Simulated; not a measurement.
The computed numbers are results of LDA, scalar-relativistic (no spin polarisation) in a plane-wave PAW code at 600 eV, 8×8×8 k-mesh, Gaussian smearing of 0.05 eV. The datasets are the program's generated set soft_2.

The calculation on XCl2, where X is one element, gave:

```json
{"Space group": "Fm-3m (No. 225)", "Conventional cell": "a = 6.914 Å, b = 6.914 Å, c = 6.914 Å, α = 90.00°, β = 90.00°, γ = 90.00°", "Volume": "27.54 Å³/atom", "Band gap": "zero (metallic)", "Density of states at the Fermi level": "1.4 states/(eV·atom)", "f electrons (orthogonalised atomic orbitals)": "X 0.55", "Formation energy from the elements (0 K, uncorrected)": "-2.21 eV/atom", "Bulk modulus (Birch–Murnaghan)": "54 GPa"}
```

Sites: X on 4a, Cl on 8c.

Which element is X?
A. Th
B. Ac
C. Pa
D. Fr

B. X is Ac, so the compound is AcCl2.

This is a trial structure made by placing the elements on a prototype's sites, so it needn't be the stable form.

The equation of state has an unusual shape (B0′ outside 2.8 to 7.5), so B0 is less sure. Scalar-relativistic only: spin–orbit splittings of the heavy atoms' levels are missing. The cell is a metal with an odd number of electrons, and spin polarisation wasn't tried.

Time and hardware: 5 of the runs behind this (LDA single point; inputs of 3 atoms) took 3.7 to 10 s of wall time each (median 4.1 s), on 4 threads (processor not recorded). The program was a development build.
